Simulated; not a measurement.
RbHoSe$_{2}$:
```
CELL_PARAMETERS angstrom
      2.08805     1.20554     7.82891
     -2.08805     1.20554     7.82891
      0.00000    -2.41107     7.82891
ATOMIC_POSITIONS crystal
  Se 0.23178 0.23178 0.23178
  Se 0.76822 0.76822 0.76822
  Ho 0.50000 0.50000 0.50000
  Rb 0.00000 0.00000 0.00000
```
Starting moments (μB, in the order of the atoms Se Se Ho Rb): 0.1 0.1 3.7 0.0.

Relaxed with PBEsol.

### Question
Map the spin density (μB/Å³) on the plane through (0.232, 0.232, 0.232) spanned by u = [1, 0, 0] and v = [-1, 1, 1] in lattice vectors, from the unnamed program at the PBEsol level (PAW).

### Answer
x is the fraction of u, y of v (the angle between them is 49°; rows are the nearest grid lines); atoms in the plane: Se at (0.00, 0.00), Se at (0.07, 0.54), Ho at (0.54, 0.27), Rb at (0.54, 0.77).
```
|                                        |
|                                        |
|                                        |
|                                        |
|                                        |
|                                        |
|                                        |
|                                        |
|                                        |
|                                        |
|                                        |
|                                        |
|                                        |
|                                        |
|                                        |
|                   .                    |
|                  .=#=.                 |
|                    #@#-                |
|                    :++-.               |
|                                        |
|                                        |
|                                        |
|                                        |
|                                        |
```
Scale: ten equal steps from -0.025 (start of ' ') to 10.5 (end of '@'), in the order ' .:-=+*#%@'; x runs from 0.000 to 1.00, y from 0.000 (bottom) to 1.00 (top).

The density is the valence pseudo-density with augmentation charge, so density and ELF within about 1 Å of a nucleus are not all-electron values.

Space group R-3m. The workflow started from an entry of the Crystallography Open Database (COD, 273 K). Whether it is the stable phase at ambient conditions was not checked. The PBEsol relaxation kept the symmetry of its start; its stability against distortions is not shown here. The final state is ferromagnetic, the only order run, not a proven ground state. The cell computed holds one magnetic atom, so no antiferromagnetic order was within reach. The 4f shell is in the valence, and the state reached may lie above the lowest one. No Hubbard U is applied. Spin–orbit coupling is left out wherever it is not named.

Potentials: the later of the program's two PAW sets.
